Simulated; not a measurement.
SrTiO3:
```
CELL_PARAMETERS angstrom
      3.85420     0.00000     0.00000
      0.00000     3.85420     0.00000
      0.00000     0.00000     3.85420
ATOMIC_POSITIONS crystal
  Sr 0.00000 0.00000 0.00000
  Ti 0.50000 0.50000 0.50000
  O  0.00000 0.50000 0.50000
  O  0.50000 0.50000 0.00000
  O  0.50000 0.00000 0.50000
```

This is the LDA-relaxed structure.

**Question.** All from LDA in a plane-wave PAW code, unless another level is named. Predict the electronic dielectric constant ε∞ (DFPT).

**Answer.** 6.30.

**Question.** What about the Born charges (a third of the trace)?

**Answer.** Sr +2.56, Ti +7.32, O -3.29 e.

Space group Pm-3m (cubic perovskite). The cell was relaxed with LDA under the symmetry of its start. At this level the phase is dynamically unstable (imaginary phonons). No spin polarisation was allowed. Scalar-relativistic: spin–orbit coupling is off unless named, which matters more the heavier the elements.

Potentials: the later of the program's two PAW sets.
